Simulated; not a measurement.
PbI2:
```xyz
6
Lattice="4.4640 0.0000 0.0000 -2.2320 3.8659 0.0000 0.0000 0.0000 13.6501" Properties=species:S:1:pos:R:3 pbc="T T T"
Pb     2.2320     1.2886     6.8249
Pb     0.0000     2.5773    13.6500
I      2.2320     1.2886    11.7843
I      0.0000     2.5773     4.9593
I      0.0000     0.0000     1.8659
I      0.0000     0.0000     8.6910
```

Relaxed with DFT-LDA with PAW potentials. Indices refer to the conventional cell of P6_3mc, a = b = 4.464 Å, c = 13.650 Å, α = β = 90.00°, γ = 120.00°.

Task: Simulate the powder diffraction pattern (Cu Kα, λ = 1.54184 Å; lines above 1 %) up to 2θ = 90°.

Result: Simulated powder pattern, Cu Kα, λ = 1.54184 Å (kinematic, ideal powder, no thermal factors, no anomalous dispersion; the 30 strongest lines at most, above 1 %, up to 2θ = 90°):

| 2θ (°) | d (Å) | I/Imax (%) | hkl |
|---|---|---|---|
| 12.97 | 6.825 | 43 | (0002) |
| 23.92 | 3.720 | 43 | (1 0 -1 1) |
| 26.50 | 3.364 | 88 | (1 0 -1 2) |
| 30.34 | 2.946 | 100 | (1 0 -1 3) |
| 35.08 | 2.558 | 26 | (1 0 -1 4) |
| 39.62 | 2.275 | 10 | (0006) |
| 40.41 | 2.232 | 63 | (1 1 -2 0) |
| 40.45 | 2.230 | 36 | (1 0 -1 5) |
| 42.62 | 2.121 | 15 | (1 1 -2 2) |
| 46.31 | 1.961 | 14 | (1 0 -1 6) |
| 47.51 | 1.914 | 7.1 | (2 0 -2 1) |
| 48.98 | 1.860 | 16 | (2 0 -2 2) |
| 51.36 | 1.779 | 23 | (2 0 -2 3) |
| 53.72 | 1.706 | 7.6 | (0008) |
| 54.56 | 1.682 | 7.5 | (2 0 -2 4) |
| 57.88 | 1.593 | 21 | (1 1 -2 6) |
| 58.51 | 1.578 | 12 | (2 0 -2 5) |
| 63.11 | 1.473 | 5.6 | (2 0 -2 6) |
| 64.09 | 1.453 | 6.0 | (2 1 -3 1) |
| 65.31 | 1.429 | 14 | (2 1 -3 2) |
| 66.19 | 1.412 | 5.7 | (1 0 -1 9) |
| 67.30 | 1.391 | 21 | (2 1 -3 3) |
| 69.32 | 1.356 | 22 | (1 1 -2 8) |
| 70.05 | 1.343 | 7.2 | (2 1 -3 4) |
| 73.49 | 1.289 | 11 | (3 0 -3 0) |
| 73.51 | 1.288 | 13 | (2 1 -3 5) |
| 77.67 | 1.229 | 6.3 | (2 1 -3 6) |
| 81.46 | 1.182 | 6.8 | (1 0 -1 11) |
| 86.87 | 1.121 | 7.1 | (3 0 -3 6) |
| 87.39 | 1.116 | 7.3 | (2 2 -4 0) |

The workflow started from a Materials Project entry (that database holds measured and hypothetical structures alike); the Crystallography Open Database files this formula in space group No. 186, but the cells were not matched. It is not the phase usual at ambient conditions (space group No. 164). The cell was relaxed with LDA under the symmetry of its start; whether a distortion lowers the energy is not shown. A crystal of weakly bound layers computed without a dispersion correction: the cell and the soft elastic constants depend strongly on that. Scalar-relativistic: spin–orbit coupling is off unless named, which matters more the heavier the elements.

Potentials: the later of the program's two PAW sets.
